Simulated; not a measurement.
WS2 (P6_3/mmc), relaxed with PBE (plane waves, PAW): a = b = 3.188 Å, c = 14.861 Å, α = β = 90.00°, γ = 120.00°.

```
Item            Result
--------------  ------
gap (eV)          1.63
ΔH_f (eV/atom)   -0.83
```

Task: The same phase is relaxed and computed with r²SCAN in the same code. What are the cell and these values now?

Result: a = 3.1816 Å, b = 3.1816 Å, c = 13.0662 Å, α = 90.00°, β = 90.00°, γ = 120.00°.

gap (eV): 1.37
ΔH_f (eV/atom): -0.91

Relaxed far from the usual cell of the phase: WS2, P6_3/mmc (W on 2c, S on 4f) with PBE. Weakly bound layers, chains or molecules computed without a dispersion correction, so cells and soft constants are ill determined: WS2, P6_3/mmc (W on 2c, S on 4f) with PBE; WS2, P6_3/mmc (W on 2c, S on 4f) with r²SCAN. All cells were relaxed under the symmetry of their starts (and spin orders); stability against distortions was not tested throughout. Rows with no word on spin ran without spin polarisation. Scalar-relativistic: spin–orbit coupling is off unless named, which matters more the heavier the elements.

Potentials: the later of the program's two PAW sets.

The program is a plane-wave DFT code.

Formation energies count from the lowest solids of the elements computed at the same level, not from gases.
